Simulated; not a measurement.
# Is this KZrCl₃ structure stable?

It was reached by relaxing an invented guess, and it needn't be the stable form of this composition.

Level of theory: DFT PBE, scalar-relativistic, plane waves, PAW. Cutoff 420 eV, Γ-centred 8×8×8 mesh (5-atom cell), Gaussian smearing of 0.10 eV, no spin polarisation.

Space group Pm-3m (No. 221). a = 5.121 Å, b = 5.121 Å, c = 5.121 Å, α = 90.00°, β = 90.00°, γ = 90.00°
| atom | site | symmetry | x | y | z |
| --- | --- | --- | --- | --- | --- |
| K | 1a | m-3m | 0.0000 | 0.0000 | 0.0000 |
| Zr | 1b | m-3m | 0.5000 | 0.5000 | 0.5000 |
| Cl | 3c | 4/mm.m | 0.0000 | 0.5000 | 0.5000 |

Energies over the elements count from the elements' standard structures at the same level (Cl₂ as a molecule), with no fitted energy shifts.

Task: These tests were run: energy against the elements; phonons at Γ; elastic tensor. What do they show?

Result:

| test | result |
| --- | --- |
| energy against the elements | −1.53 eV/atom |
| phonons at Γ | lowest optical mode 25 cm⁻¹ |
| elastic tensor | least eigenvalue 4 GPa |

It fails none of these tests outright. Whether a mixture of other phases lies lower isn't tested here. Phonons away from Γ weren't computed. Undecided within the accuracy: elastic tensor.

The run for the phonons used an 8×8×8 k mesh and Fermi–Dirac smearing of 0.15 eV. The run for the elastic tensor used an 8×8×8 k mesh and Fermi–Dirac smearing of 0.15 eV.

Wall time of the runs, where recorded: PBE single point (5 atoms), 1.9 s; PBE cell relaxation (2 runs, 5 atoms), 15 to 29 s each; PBE elastic-constant run (5 atoms), 88 s; PBE phonon run, 5.7 min. They ran on one thread of Arm Neoverse V2. This isn't a like-for-like benchmark. The hosts were shared with other jobs. The program was a development build.
